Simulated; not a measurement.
Method: DFT PBE, scalar-relativistic, plane waves, PAW. Cutoff 420 eV, Γ-centred meshes of about 0.25 Å⁻¹ or finer for metals and 0.3 Å⁻¹ for insulators (2π included), Gaussian smearing. No spin polarisation.

A search for In6GeO relaxed 31 candidates briefly (structure types from databases with the species swapped, cells proposed by chemical analogy and random cells on Wyckoff sites, of up to 8 atoms) and refined the best few, then tested the leader with random kicks.

Formation energies are uncorrected and refer to the elements' standard structures at the same level (O₂ as a molecule).

Question: What did the search find?

Answer: Space group Cm (No. 8), monoclinic, a = 7.106 Å, b = 10.615 Å, c = 6.299 Å, β = 123.5°. Around In on a site of symmetry m lie 1 O at 2.25 Å, 1 Ge at 2.89 Å, 2 In at 3.15 Å, 8 In at 3.47–3.82 Å and 1 Ge at 3.48 Å; around In on a second site of symmetry m lie 1 O at 2.24 Å, 1 Ge at 2.92 Å, 2 In at 3.10 Å and 6 In at 3.47–3.67 Å; In on a site of symmetry 1 is surrounded by 1 O at 2.25 Å, 1 Ge at 2.92 Å, 2 In at 3.07–3.12 Å and 6 In at 3.46–3.75 Å; Ge is surrounded by 6 In at 2.89–3.04 Å; O is surrounded by 4 In at 2.24–2.25 Å, 2 Ge at 3.57–3.63 Å and 4 In at 3.72–3.78 Å; 1 more site not described. It came from a cell built on the sites of a database cell of GaGePt6 (I-42m), after a further fall when its atoms were moved at random. Its energy over the elements is −0.20 eV/atom, and it has no gap on the mesh. Its phonons weren't computed. With its atoms moved at random it came back. 1 other screened cell within 0.15 eV/atom of the leader went unrefined.

Space group Cm (No. 8). a = 7.106 Å, b = 10.615 Å, c = 6.299 Å, α = 90.00°, β = 123.51°, γ = 90.00°
| atom | site | symmetry | x | y | z |
| --- | --- | --- | --- | --- | --- |
| In | 2a | m | 0.1243 | 0.0000 | 0.6984 |
| In | 2a | m | 0.5392 | 0.0000 | 0.3717 |
| In | 4b | 1 | 0.1720 | 0.6694 | 0.9616 |
| In | 4b | 1 | 0.7250 | 0.7277 | 0.4558 |
| Ge | 2a | m | 0.0478 | 0.0000 | 0.1033 |
| O | 2a | m | 0.4987 | 0.0000 | 0.9931 |

It is the lowest that this search found, not a proven ground state; larger cells weren't tried, and a mixture of other phases may lie lower. The runs of the search kept here took about 260 CPU minutes on Arm Neoverse V2, a shared host. Some types were kept out of the candidates beforehand, so the set may lack a known form.
